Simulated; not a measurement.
Data:

YbSi2Rh2:
```yaml
crystal:
  lattice:
    - [-1.99081, 1.99081, 4.91097]
    - [1.99081, -1.99081, 4.91097]
    - [1.99081, 1.99081, -4.91097]
  atoms:
    - { symbol: Yb, position: [0.00000, 0.00000, 0.00000] }
    - { symbol: Si, position: [0.62301, 0.62301, 0.00000] }
    - { symbol: Si, position: [0.37699, 0.37699, 0.00000] }
    - { symbol: Rh, position: [0.25000, 0.75000, 0.50000] }
    - { symbol: Rh, position: [0.75000, 0.25000, 0.50000] }
```

This is the LDA-relaxed structure.

**Question.** All from DFT-LDA with PAW potentials, unless another level is named. Give the electronic character.

**Answer.** metallic (no gap).

**Question.** Next, the density of states at the Fermi level?

**Answer.** 0.52 states/eV per atom (mean over ±0.08 eV).

**Question.** Predict the formation energy from the elements (no fitted shifts).

**Answer.** -1.10 eV/atom.

Space group I4/mmm. The workflow started from a Materials Project entry (that database holds measured and hypothetical structures alike); the Crystallography Open Database copy checked does not list it. Its standing as an ambient phase is unchecked. Symmetry was held in the LDA relaxation; whether a distortion lowers the energy is not shown. No spin polarisation was allowed. The 4f shell is in the valence. No Hubbard U is applied. The real compound, YbRh₂Si₂, is a heavy-fermion metal with strongly correlated 4f electrons, which non-magnetic LDA does not describe, so the density of states here is no guide to its measured electronic heat capacity. The references are the lowest solids computed at this level, not always the standard phases. Scalar-relativistic: spin–orbit coupling is off unless named, which matters more the heavier the elements.

Potentials: the later of the program's two PAW sets.
